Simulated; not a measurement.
**Computed properties of SnO$_{2}$**

SnO$_{2}$:
```
CELL_PARAMETERS angstrom
      3.54824     0.00000     0.00000
      0.00000     3.54824     0.00000
      0.00000     0.00000     5.43130
ATOMIC_POSITIONS crystal
  Sn 0.00000 0.00000 0.00000
  Sn 0.50000 0.50000 0.50000
  O  0.00000 0.50000 0.17679
  O  0.00000 0.50000 0.67679
  O  0.50000 0.00000 0.32321
  O  0.50000 0.00000 0.82321
```

Space group P4_2/nmc (No. 137); conventional cell a = b = 3.548 Å, c = 5.431 Å, α = β = γ = 90.00°.

Method: r²SCAN (plane waves, PAW). Geometry: relaxed at this level of theory. Other levels are named where they apply.

Cell and energy:

```yaml
volume_per_atom: 11.40 Å³
density: 7.32 g/cm³
Formation energy from the elements (no fitted shifts): -1.66 eV/atom
```

Electronic structure:

```yaml
band_gap: 1.72 eV (indirect)
valence_band_maximum: at M
conduction_band_minimum: at Γ
smallest_direct_gap_on_the_standard_path: 1.85 eV
electron_effective_mass: 0.18, 0.18, 0.19 mₑ (principal values)
Electron effective mass with spin–orbit coupling: 0.18, 0.18, 0.19 mₑ (principal values)
HSE06 gap on the r²SCAN cell: 2.63 eV
Gap with spin–orbit coupling: 1.72 eV
```

Mechanics:

```yaml
Bulk modulus (Birch–Murnaghan fit): 148 GPa
Pressure derivative B′: 6.3
Elastic constants (relaxed ions, GPa): C11 = 286, C12 = 271, C13 = 71.8, C33 = 198, C44 = -28.4, C66 = 154
mechanical_stability: unstable (C has a negative eigenvalue)
```

Charges:

```yaml
bader_charges: Sn +2.58, O -1.29 e
```

A made-up cell: these elements were put on the sites of a structure type; neither database checked (COD, Materials Project) lists it. It is not the phase usual at ambient conditions (space group No. 136). The r²SCAN relaxation kept the symmetry of its start. The references are the lowest solids computed at this level, not always the standard phases (solids in place of the gases). Spin–orbit coupling is left out wherever it is not named.

Potentials: the earlier of the program's two PAW sets. The files were generated under PBE; for other functionals the program regenerates the frozen cores, and for LDA and PBEsol the local potential too.
